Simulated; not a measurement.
## Property card for YTiGe

YTiGe:
```
CELL_PARAMETERS angstrom
      4.04195     0.00000     0.00000
      0.00000     4.04195     0.00000
      0.00000     0.00000     7.73922
ATOMIC_POSITIONS crystal
  Y  0.00000 0.50000 0.34827
  Y  0.50000 0.00000 0.65173
  Ti 0.50000 0.50000 0.00000
  Ti 0.00000 0.00000 0.00000
  Ge 0.50000 0.00000 0.24038
  Ge 0.00000 0.50000 0.75962
```
The run is spin-polarised; directions of the spins, atom by atom: ↓ ↓ ↑ ↑ 0 0.

Space group P4/nmm (No. 129); conventional cell a = 4.042 Å, b = 4.042 Å, c = 7.739 Å, α = 90.00°, β = 90.00°, γ = 90.00°.

Method: r²SCAN (plane waves, PAW). Geometry: relaxed at this level of theory. Other levels are named where they apply.

### Cell and energy

| Item | Value |
|---|---|
| Volume per atom | 21.07 Å³ |
| Density | 5.50 g/cm³ |
| Formation energy from the elements (no fitted shifts) | -0.83 eV/atom |

### Electronic structure

| Quantity | Result |
|---|---|
| Electronic character | metallic (no gap) |
| Density of states at the Fermi level | 0.38 states/eV per atom (mean over ±0.08 eV) |

### Magnetism

| Quantity | Value |
|---|---|
| Magnetic order | ferrimagnetic |
| Net moment | 0.15 μB per atom |

The workflow started from a Materials Project entry (that database holds measured and hypothetical structures alike); the Crystallography Open Database files this formula in space group No. 129, but the cells were not matched. Whether it is the stable phase at ambient conditions was not checked. Symmetry was held in the r²SCAN relaxation; whether a distortion lowers the energy is not shown. Spin order of the final state: ferrimagnetic, chosen from 2 collinear starts compared on coarse meshes (the other, with antiparallel Ti spins, lost its moments and ended higher, so no antiferromagnetic state was compared), not a proven ground state. Other orbital occupations within this spin state were not tried. The references are the lowest solids computed at this level, not always the standard phases. Scalar-relativistic: spin–orbit coupling is off unless named, which matters more the heavier the elements.

Potentials: the later of the program's two PAW sets.
